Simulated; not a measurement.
YbGe2 (fluorite, Fm-3m) at seven volumes, plane-wave PAW PBE, scaled uniformly. One row is withheld.

| V (Å³/atom) | P (GPa) |
|---|---|
| 22.452 | 5.32 |
| 23.192 | 3.27 |
| 23.932 | 1.51 |
| 24.672 | 0.00 |
| 25.413 | -1.29 |
| 26.153 | ? |
| 26.893 | -3.32 |

### Question
Fit the shown pressures and predict the withheld one.

### Answer
P = (3/2)B₀(x^(7/2) − x^(5/2))[1 + (3/4)(B′ − 4)(x − 1)] with x = (V₀/V)^(2/3). Least squares on the six rows gives V₀ = 24.674 Å³/atom, B₀ = 46.2 GPa, B′ = 4.21. At V = 26.153, x = 0.9619 and P = -2.38 GPa. The run itself gave -2.38 GPa.

The cell is a constructed one: a structure type filled with these elements; neither database checked (COD, Materials Project) lists it. Its standing as an ambient phase is unchecked. The cell was relaxed with PBE under the symmetry of its start; its stability against distortions is not shown here. The workflow began spin-polarised and lost its moments. The 4f shell is in the valence. No Hubbard U is applied. Scalar-relativistic: spin–orbit coupling is off unless named, which matters more the heavier the elements.

Potentials: the later of the program's two PAW sets.
